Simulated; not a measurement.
Relaxed candidate structures of Ge:

**A**
```xyz
1
Lattice="2.8357 0.0000 0.0000 -1.4178 2.4558 0.0000 0.0000 0.0000 2.6382" Properties=species:S:1:pos:R:3 pbc="T T T"
Ge     0.0000     0.0000     0.0000
```

**B**
```
Ge
1.0
    0.00000     2.83808     2.83808
    2.83808     0.00000     2.83808
    2.83808     2.83808     0.00000
Ge
2
Direct
  0.00000   0.00000   0.00000
  0.25000   0.25000   0.25000
```

**C**
```xyz
8
Lattice="5.3226 0.0000 0.0000 0.0000 5.3226 0.0000 0.0000 0.0000 5.3226" Properties=species:S:1:pos:R:3 pbc="T T T"
Ge     1.3307     0.0000     2.6613
Ge     3.9920     0.0000     2.6613
Ge     0.0000     2.6613     1.3307
Ge     0.0000     2.6613     3.9920
Ge     2.6613     1.3307     0.0000
Ge     2.6613     3.9920     0.0000
Ge     0.0000     0.0000     0.0000
Ge     2.6613     2.6613     2.6613
```

**D**
```xyz
4
Lattice="-3.4741 3.4741 2.0056 3.4741 -3.4741 2.0056 3.4741 3.4741 -2.0056" Properties=species:S:1:pos:R:3 pbc="T T T"
Ge     1.2411     1.2411     0.0000
Ge     2.2330    -2.2330     2.0056
Ge    -2.2330     2.2330     2.0056
Ge     2.2330     2.2330     2.0056
```

**E**
```
CELL_PARAMETERS angstrom
     -1.58495     1.58495     1.82819
      1.58495    -1.58495     1.82819
      1.58495     1.58495    -1.82819
ATOMIC_POSITIONS crystal
  Ge 0.00000 0.00000 0.00000
```

Order them by energy per atom (lowest first) at the level PBEsol (plane waves to 420 eV, PAW, scalar-relativistic).

B (reference, the lowest of the structures calculated here), D (+0.09 eV/atom), A (+0.18 eV/atom), E (+0.27 eV/atom), C (+0.33 eV/atom)

 1 generated cell of layers, chains or molecules, poorly bound without dispersion, is left out. Each run could gain symmetry but not lose that of its start, so entries can be saddle points. From databases, or of a type measured for this composition: Fd-3m, cF8, diamond type; the others are generated cells (placed on structure types, drawn at random, substituted or restacked) that were not matched to a known phase here. Energies are at zero temperature and pressure, without zero-point motion. Each cell has its own k-point mesh; energy differences are given only to the digits this allows. No spin polarisation in the result.
